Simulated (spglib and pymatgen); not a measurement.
```cif
data_Cu2O4Sc2
_chemical_formula_sum 'Sc2 Cu2 O4'
_space_group_name_H-M_alt 'P63/mmc'
_space_group_IT_number 194
_space_group_name_Hall '-P 6c 2c'
_cell_length_a 3.22138
_cell_length_b 3.22138
_cell_length_c 11.38010
_cell_angle_alpha 90.000
_cell_angle_beta 90.000
_cell_angle_gamma 120.000
loop_
_atom_site_label
_atom_site_type_symbol
_atom_site_symmetry_multiplicity
_atom_site_Wyckoff_symbol
_atom_site_fract_x
_atom_site_fract_y
_atom_site_fract_z
_atom_site_occupancy
Sc1 Sc 2 a 0.00000 0.00000 0.00000 1
Cu1 Cu 2 c 0.33333 0.66667 0.25000 1
O1 O 4 f 0.33333 0.66667 0.08966 1
```

Task: What layers does a cut along (110) meet, and what is the surface unit cell?

Result: Surface mesh 5.580 Å × 11.380 Å, angle 90.0°, area 63.50 Å². The stacking repeats (up to a lateral shift) every 1.611 Å. Layers (atoms within 0.1 Å grouped), per mesh:

```json
[
 {"layer": "1", "height (Å)": "0.00", "atoms": "Cu2 O4 Sc2", "gap to next (Å)": "1.61"}
]
```

The structure is the DFT-relaxed one (GGA, GGA+U or r2SCAN) of Materials Project entry mp-3642. Analysis: spglib and pymatgen, 0.01 Å.
